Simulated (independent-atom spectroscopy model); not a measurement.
Simulated for a thin foil from relativistic binary-encounter-Bethe cross sections with tabulated yields, Coster-Kronig feeding and branching; no absorption or detector response. Only a fixed set of main lines is modelled (Kα, Kβ; from Sc Lℓ, Lη, Lα, Lβ1-4,6,15, Lγ1-3; from Gd Mα and Mβ, which are rough), and Siegbahn partners within 80 eV are merged at their weighted mean. Lines under 0.5 % are left out. Conditions: 200 keV beam, spectrum up to 20 keV.

Q: Which composition gives this spectrum?

```
energy (keV)  relative intensity
       0.811                 6.0
       0.831                 1.4
       0.929                96.2
       0.949                24.7
       1.022                 4.9
       1.487                78.7
       1.554                 1.0
       1.686                 3.9
       1.762                 1.5
       1.922               100.0
       1.996                42.6
       2.035                0.61
       2.068                 6.3
       2.078                0.51
       2.347                0.87
       8.041                91.8
       8.905                12.3
      14.933                55.7
      16.734                 9.0
      17.013                 1.2
```

In this model the signal per atom, relative to the largest, is 0.962 for the peak at 0.929, 0.787 for the peak at 1.487, 1.00 for the peak at 1.922.

A. YAlCu
B. YAl₈Cu₄
C. YAl₆Cu₆
D. YAl₇Cu₅

A: A. Assignments: 0.811 Cu Lℓ, 0.831 Cu Lη, 0.929 Cu Lα1,2, 0.949 Cu Lβ1, 1.022 Cu Lβ3,4, 1.487 Al Kα1,2, 1.554 Al Kβ1,3, 1.686 Y Lℓ, 1.762 Y Lη, 1.922 Y Lα1,2, 1.996 Y Lβ1, 2.035 Y Lβ6, 2.068 Y Lβ3,4, 2.078 Y Lβ2,15, 2.347 Y Lγ2,3, 8.041 Cu Kα1,2, 8.905 Cu Kβ1,3, 14.933 Y Kα1,2, 16.734 Y Kβ1,3, 17.013 Y Kβ2. Intensity over signal per atom gives Cu 96.2/0.962 ≈ 100, Al 78.7/0.787 ≈ 100, Y 100.0/1.00 ≈ 100, in the ratio 1 : 1 : 1.
